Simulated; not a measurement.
Mixing Eu and Ca in the structure of Eu2H3Br

Computed with a plane-wave PAW code (scalar-relativistic, PAW set soft_2): PBEsol+U (Eu 6 eV), collinear spin where a start has a moment, 420 eV cutoff, k-mesh 4×3×3.

End member Eu2H3Br, relaxed:

```
Br Eu H
1.0
     0.00000    0.00000   -6.99128
    -6.05886   -3.49809    0.00000
     0.00000    6.99617    0.00000
Br Eu H
3 6 9
Cartesian
  -2.0196 3.4981 0.0000
  -4.0392 0.0000 0.0000
  0.0000 0.0000 0.0000
  -2.0196 1.1660 -2.1454
  -4.0392 4.6641 -2.1454
  -6.0589 1.1660 -2.1454
  -4.0392 2.3321 -4.8459
  0.0000 2.3321 -4.8459
  -2.0196 5.8301 -4.8459
  -2.0196 1.1660 -4.5287
  -4.0392 4.6641 -4.5287
  -6.0589 1.1660 -4.5287
  -4.0392 2.3321 -2.4626
  0.0000 2.3321 -2.4626
  -2.0196 5.8301 -2.4626
  -4.0392 0.0000 -3.4956
  0.0000 0.0000 -3.4956
  -2.0196 3.4981 -3.4956
```

The end members, relaxed in this structure: Eu: 16.46 Å³ an atom, gap 0.70 eV; Ca: 14.42 Å³ an atom, gap 1.51 eV. The 6 Eu sites of a small cell are then shared in one or more ways, and cell and atoms relax.

Problem. What does mixing cost, and does the volume follow the mean of the end members?

Solution. 

```
sites taken  mixing energy (meV a mixed site)  volume (Å³ an atom)  volume over the mean of the ends (%)  gap (eV)  gap over the mean of the ends (eV)  moment (μB)
 1 Eu, 5 Ca                               1.0                14.76                                   0.0      1.35                               -0.03          7.0
 3 Eu, 3 Ca                              -0.2                15.46                                   0.1      1.05                               -0.06         21.0
 5 Eu, 1 Ca                              -0.6                16.15                                   0.2      0.82                               -0.02         35.0
```

Mixing costs or gains less than 10 meV a site, which is within the noise of k mesh and relaxation, so the sign isn't settled. Ideal mixing entropy is worth up to 18 meV a site at 300 K and 60 meV at 1000 K, so the crystal should mix when hot.

One relaxed mixed cell (CaEu5H9Br3):

```
mixed
1.0
     0.0004    0.0005   -6.9556
    -6.0157   -3.4729    0.0006
    -0.0003    6.9464   -0.0005
Br Eu Ca H
3 5 1 9
Direct
  0.9984 0.3379 0.6668
  0.9984 0.6663 0.3384
  0.9984 0.9947 0.9951
  0.3081 0.3331 0.3335
  0.3081 0.6664 0.9999
  0.3081 0.9996 0.6668
  0.6935 0.9997 0.3334
  0.6935 0.3330 0.0000
  0.6915 0.6662 0.6667
  0.6508 0.3450 0.3454
  0.6508 0.6664 0.9880
  0.6508 0.9876 0.6667
  0.3686 0.6663 0.6667
  0.3497 0.9996 0.3334
  0.3497 0.3330 0.0001
  0.4996 0.6663 0.3221
  0.4994 0.0110 0.0114
  0.4995 0.3217 0.6668
```

Caveats: open f or d shells may hold a state above the lowest; a small cell repeats its arrangement periodically, so this isn't a truly random crystal; the end members kept the symmetry of the structure while the mixed cells were free to distort, which can lower these; an end member made by putting another element on the site need not exist, and other phases weren't compared; gaps are taken on the k mesh.

Wall-clock times, where recorded: PBEsol single point (18 atoms), 0.65 s; PBEsol cell relaxation (6 atoms), 1.7 s; PBEsol+U single point (18 atoms), 5.4 s; PBEsol+U cell relaxation (4 runs, 6 to 18 atoms), 12 to 51 s each. They ran on 8 threads of AMD EPYC 9R45 (Zen 5). Launch command: `dft run input.yaml --threads 8 --pin off --max-ram 14336MiB --backend cpu --events-out ev --progress --plain --runs-dir out`. The times give a sense of scale, and aren't a controlled comparison. The hosts were shared, and the program was a development build.
